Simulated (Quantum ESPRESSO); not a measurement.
Field gradients of Rb₂ZrF₆ from a PBE PAW density (pw.x of a modified build of Quantum ESPRESSO, JTH datasets) with the all-electron reconstruction of Petrilli and co-workers. The input of pw.x:

```
&CONTROL
  calculation = 'scf'
  prefix = 'x'
  pseudo_dir = './pseudo'
  outdir = './out'
  tprnfor = .true.
/
&SYSTEM
  ibrav = 0
  nat = 9
  ntyp = 3
  ecutwfc = 45
  ecutrho = 180
  occupations = 'fixed'
  nbnd = 40
/
&ELECTRONS
  conv_thr = 1e-11
/
ATOMIC_SPECIES
Rb 85.468 Rb.GGA_PBE-JTH.UPF
Zr 91.224 Zr.GGA_PBE-JTH.UPF
F 18.998 F.GGA_PBE-JTH.UPF
CELL_PARAMETERS angstrom
    6.110469892153     0.000000000000     0.000000000000
   -3.055234946076     5.291822155664     0.000000000000
    0.000000000000     0.000000000000     4.762860000000
ATOMIC_POSITIONS crystal
Rb     0.333333000000     0.666667000000     0.696440000000
Rb     0.666666333333     0.333333666667     0.303560000000
Zr    -0.000000333333     0.000000333333     0.000000000000
F      0.840319666667     0.159680333333     0.768540000000
F      0.159679666667     0.840320333333     0.231460000000
F      0.840319666667     0.680640333333     0.768540000000
F      0.159679666667     0.319360333333     0.231460000000
F      0.319359666667     0.159680333333     0.768540000000
F      0.680639666667     0.840320333333     0.231460000000
K_POINTS automatic
4 4 5 0 0 0
```
The cell comes from the Materials Project (a computed structure). It is Rb2ZrF6 in P-3m1; whether this form has been observed was not checked. Stability against distortions was not tested. The run has no spin polarisation.

Vzz is the sum of three terms, each taken along its main axis: the smooth valence density, the ions (nucleus and frozen core) with the augmentation charges of all other spheres, and the all-electron minus smooth density in the atom's own sphere. The split hangs on the datasets.  Cores are frozen. Against all-electron runs on small test molecules, this scheme's |Vzz| missed by −6 to +4 % (−29 % in KF) on F. Rb, Zr had no test against all-electron runs.

```
site                        smooth valence density  ions and other spheres  own sphere  Vzz (a.u.)
--------------------------  ----------------------  ----------------------  ----------  ----------
Rb (atoms 1, 2)                              0.027                  -0.032  (withheld)  (withheld)
Zr (atom 3)                                  0.045                  -0.044  (withheld)  (withheld)
F (atoms 4, 5, 6, 7, 8, 9)                  -0.366                   0.420  (withheld)  (withheld)
```

Question: Fill in the missing entries.

Answer: 
- Rb (atoms 1, 2), own sphere: -0.152
- Rb (atoms 1, 2), Vzz (a.u.): -0.157
- Zr (atom 3), own sphere: 0.473
- Zr (atom 3), Vzz (a.u.): 0.474
- F (atoms 4, 5, 6, 7, 8, 9), own sphere: 0.154
- F (atoms 4, 5, 6, 7, 8, 9), Vzz (a.u.): 0.207
